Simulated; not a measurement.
A starting guess for MoW:

```yaml
crystal:
  lattice:
    - [1.60292, -4.87399, 0.00000]
    - [1.60292, 4.87399, 0.00000]
    - [0.00000, 0.00000, 4.02299]
  atoms:
    - { symbol: W, position: [0.63900, 0.36100, 0.25000] }
    - { symbol: Mo, position: [0.91800, 0.08200, 0.25000] }
    - { symbol: W, position: [0.36100, 0.63900, 0.75000] }
    - { symbol: Mo, position: [0.08200, 0.91800, 0.75000] }
```

Task: What pressure and largest force component does DFT-r²SCAN with PAW potentials find here?

Result: 19.4 GPa and 2.97 eV/Å.

Task: Cell and atoms are relaxed under the start's symmetry. What changes?

Result: The volume grows by 2.3 % and the energy changes by -477 meV/atom; space group Cmcm. Structure at the end of this first relaxation, on an 11×11×8 k-mesh:
```yaml
crystal:
  lattice:
    - [1.29460, -5.28544, 0.00000]
    - [1.29460, 5.28544, 0.00000]
    - [0.00000, 0.00000, 4.70042]
  atoms:
    - { symbol: W, position: [0.67895, 0.32105, 0.25000] }
    - { symbol: Mo, position: [0.93069, 0.06931, 0.25000] }
    - { symbol: W, position: [0.32105, 0.67895, 0.75000] }
    - { symbol: Mo, position: [0.06931, 0.93069, 0.75000] }
```

The start of the workflow was typed in or built on a structure type; neither database checked (COD, Materials Project) lists it. Its standing as an ambient phase is unchecked. The r²SCAN relaxation kept the symmetry of its start; whether a distortion lowers the energy is not shown. No spin polarisation was allowed. Its formation energy is positive at this level, so the cell may be metastable or incomplete. Scalar-relativistic: spin–orbit coupling is off unless named, which matters more the heavier the elements.

Potentials: the earlier of the program's two PAW sets. The files were generated under PBE; for other functionals the program regenerates the frozen cores, and for LDA and PBEsol the local potential too.
